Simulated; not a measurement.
CoGe, in the lowest of the structures calculated here: P2₁3 (No. 198), cP8; a = 4.568 Å, b = 4.568 Å, c = 4.568 Å, α = 90.00°, β = 90.00°, γ = 90.00°; Co 4a (0.612, 0.612, 0.612); Ge 4a (0.910, 0.910, 0.910). The numbers are results of PBEsol (plane waves to 420 eV, PAW, scalar-relativistic), not measurements. Element references, the lowest calculated here: Co (P6₃/mmc, ferromagnetic), Ge (Fd-3m).

Total energies (eV/atom, σ → 0; comparable only within this code, potentials and settings):

```csv
phase,E (eV/atom)
CoGe (P2₁3),-4673.546
Co (P6₃/mmc),-5092.998
Ge (Fd-3m),-4253.504
```

Question: What is the formation energy of this P2₁3 form of CoGe from the elements?

Answer: E_f = -4673.546 − [1 × (-5092.998) + 1 × (-4253.504)] / 2 = -0.30 eV/atom (-0.6 eV per formula unit).

Static energies, no anion corrections, no zero-point energy. Values are rounded to 0.01 eV/atom. CoGe is non-magnetic here: relaxations started from parallel and from antiparallel Co moments both ended without spin polarisation, at the same energy.
